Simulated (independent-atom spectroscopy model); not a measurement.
Calculated for a thin film: kinematic factor at the mean atomic weight, Rutherford cross section in the laboratory frame with L'Ecuyer screening, area = atoms × cross section. Energy loss, isotope splitting and nuclear resonances are left out, resolution is ideal, and atoms about as light as the ion give no peak. Conditions: 0.1 MeV ¹H ions, scattering angle 170°.

**Question.** Which composition gives this spectrum?

| energy (keV) | relative intensity |
| --- | --- |
| 84.8 | 0.63 |
| 98.0 | 100.0 |

In this model the signal per atom, relative to the largest, is 0.0272 for the peak at 84.8, 1.00 for the peak at 98.0.

A. Mg₂Au
B. MgAu₃
C. Mg₃Au₁₃
D. MgAu

**Answer.** C. Assignments: 84.8 Mg, 98.0 Au. Intensity over signal per atom gives Mg 0.63/0.0272 ≈ 23, Au 100.0/1.00 ≈ 100, in the ratio 3 : 13.
